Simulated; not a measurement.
**ScHg: stiffness from a series of strains**

```
CELL_PARAMETERS angstrom
3.48000 0.00000 0.00000
0.00000 3.48000 0.00000
0.00000 0.00000 3.48000
ATOMIC_POSITIONS crystal
Sc 0.50000 0.50000 0.50000
Hg 0.00000 0.00000 0.00000
```

Atom numbers follow the list: Sc1, Hg2.

The cell is COD entry 1522352, as deposited and not checked against the literature; nothing was relaxed.

Spin polarisation is left out, and whether a magnetic state lies lower isn't shown here.

No spin–orbit coupling, which matters for the heavy atoms here.

These are results of an electronic-structure code, DFT, PBEsol, all-electron LAPW, scalar-relativistic, not measurements.

The runs use a Γ-centred 12×12×12 k mesh, Fermi–Dirac smearing of 0.08 eV, basis error target 0.5 meV/atom, no spin polarisation.

The strain is applied along the Cartesian axes of the cell as listed (the other components stay zero). Fractional coordinates are held (clamped ions).

σ is the change of stress from the unstrained cell, whose pressure is -0.92 GPa (positive in compression); in σ tension is positive, so slopes are stress–strain coefficients at that pressure. In a metal the k mesh adds noise.

Only quantities that a quadratic follows smoothly over the whole series are listed; rougher ones are left out.

```tsv
εzz	σzz (GPa)	σxx (GPa)
-0.0200	-2.25	-1.51
0.0000	0.00	0.00
0.0100	1.03	0.70
0.0200	2.00	1.36
```

(1) Fit the series and read off the stiffness at zero strain.

(2) One run, at εzz = -0.0100, is withheld. Predict its row.

Answers

(1) Least-squares fits y = p0 + p1 x + p2 x² to the rows give σzz (GPa): p1 = 106, p2 = -310; σxx (GPa): p1 = 71.8, p2 = -190. So C11 = 106 GPa and C12 = 72 GPa, which gives B = (C11 + 2 C12)/3 = 83 GPa.

(2) The fits give -1.09, -0.74; the run gave -1.10, -0.73.

Run times: 5 timed runs behind this (inputs of 2 atoms) needed 32 to 61 s of wall time each (median 60 s), on one thread of Arm Neoverse V2. Launch command: `dft run input.yaml --threads 1 --pin off --max-ram 3072MiB --backend cpu --events-out ev --progress --plain --runs-dir out`. The hosts were shared with other jobs. The program was a development build.
